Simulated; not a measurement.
# NiC: reading a single point

```
Ni C
1.0
     0.00000    2.05039    2.05039
     2.05039    0.00000    2.05039
     4.10077    4.10077    0.00000
Ni C
2 2
Direct
  0.50000 0.50000 0.25000
  0.50000 0.50000 0.75000
  0.00000 0.00000 0.00000
  0.00000 0.00000 0.50000
```

The numbers come from plane-wave PAW DFT: PBE, with U_eff = 2.89 eV on Ni d (all-electron-ortho-atomic projectors), collinear spin, 420 eV, 8×8×4 Γ-centred k points, fermi-dirac occupations (width 0.0212 eV). Nothing was relaxed.

The state carries no moments; the state need not be the lowest.

**Forces.** The forces vanish by the symmetry of the sites.
**Electronic structure.** It is a metal, with about 1.9 states/eV a cell as the mean within 0.25 eV of the Fermi level, mostly C p (45 %) and Ni d (40 %).
**Contacts.** Ni–C at 2.05 Å: least valence density 0.59 e/Å³ and ELF 0.33 there. These are pseudo-fields; inside the PAW spheres they differ from the all-electron ones.
**Stress.** The pressure is -6.4 GPa (compression positive), so with the atoms held at these fractions the cell would first shrink.

Origin: a known structure type with other elements, at an estimated volume, so it need not be a known compound. Caveats: the k mesh is coarse if the cell is a metal.

Timing: the run behind this (4 atoms in its input) needed 1.8 min on one thread (processor not recorded). The program was a development build.
